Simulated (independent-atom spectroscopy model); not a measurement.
# Microprobe k-ratios of Ti₈C₅

Material: Ti₈C₅, density 4.575 g/cm³ (from a DFT-relaxed cell). k-ratios are calculated against notional pure-element standards by Monte Carlo with 8000 tracks; absorption is included, secondary fluorescence is not, and H to Be give no line. Absorption of lines under 1 keV comes from tables that are poor there, so their k-ratios are uncertain by tens of per cent; lines near an edge of the matrix are ill-defined too.

Beam 10 keV at normal incidence, take-off angle 40°.

| line | mass share (%) | k-ratio | k / mass fraction | escaping fraction | mean depth (nm) |
| --- | --- | --- | --- | --- | --- |
| Ti Kα | 86.5 | 0.821 | 0.95 | 0.99 | 140 |
| C Kα | 13.5 | 0.108 | 0.80 | 0.42 | 220 |

Run: 0.62 s of CPU time on 1 thread of Intel(R) Xeon(R) Processor @ 2.60GHz (shared host), peak memory 0.87 GiB. The time includes the standards where they had not yet been cached.
